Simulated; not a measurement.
YN:
```xyz
2
Lattice="0.0000 2.4479 2.4479 2.4479 0.0000 2.4479 2.4479 2.4479 0.0000" Properties=species:S:1:pos:R:3 pbc="T T T"
Y      0.0000     0.0000     0.0000
N      2.4479     2.4479     2.4479
```

Relaxed with r²SCAN.

Question: Give charges and volumes of the independent atoms from Bader basins, r²SCAN in a plane-wave PAW code.

Answer: 

```tsv
atom	Bader charge (e)	Bader volume (Å³)
Y1	+1.97	13.0
N2	-1.97	16.4
```

Space group Fm-3m (rock salt). Symmetry was held in the r²SCAN relaxation. The run is not spin-polarised.

Potentials: the later of the program's two PAW sets.
